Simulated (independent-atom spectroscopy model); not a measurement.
# X-ray reflectivity of TiO₂ / MgO / La₂O₃ / Si

Model calculation of the specular X-ray reflectivity by Parratt recursion with Névot-Croce roughness and Henke factors; no beam divergence or background; θ is the grazing angle of incidence, not 2θ. Photon energy 10000 eV; layers from the top.

| layer | density (g/cm³) | thickness (nm) | roughness of its top (nm) |
| --- | --- | --- | --- |
| TiO₂ | 4.09 | 10.7 | 0.5 |
| MgO | 3.28 | 2.76 | 0.23 |
| La₂O₃ | 5.97 | 2.89 | 0.52 |
| Si | 2.33 | substrate | 0.4 |

```
θ (°)  log₁₀ R
  0.1    -0.01
 0.15    -0.03
  0.2    -0.09
 0.25    -0.43
  0.3    -1.88
 0.35    -1.46
  0.4    -1.54
 0.45    -2.35
  0.5    -2.90
 0.55    -2.13
  0.6    -2.16
 0.65    -2.66
  0.7    -3.99
 0.75    -3.05
  0.8    -2.84
 0.85    -3.11
  0.9    -3.99
 0.95    -4.43
    1    -3.77
 1.05    -3.90
  1.1    -4.59
 1.15    -4.51
  1.2    -4.15
 1.25    -4.29
  1.3    -5.09
 1.35    -5.26
  1.4    -4.61
 1.45    -4.66
  1.5    -5.32
 1.55    -5.77
  1.6    -4.97
 1.65    -4.91
  1.7    -5.37
 1.75    -6.16
  1.8    -5.26
 1.85    -5.03
  1.9    -5.18
 1.95    -5.73
    2    -6.22
 2.05    -5.76
  2.1    -5.73
 2.15    -6.12
  2.2    -7.36
 2.25    -6.77
  2.3    -6.54
 2.35    -7.02
  2.4    -7.40
 2.45    -6.57
  2.5    -6.38
 2.55    -6.54
```

The reflectivity stays below one half from 0.25° on. Away from its ends the grid shows 11 minima deeper than 0.02 in log₁₀ R, and log₁₀ R is -6.5 at 2.55°.
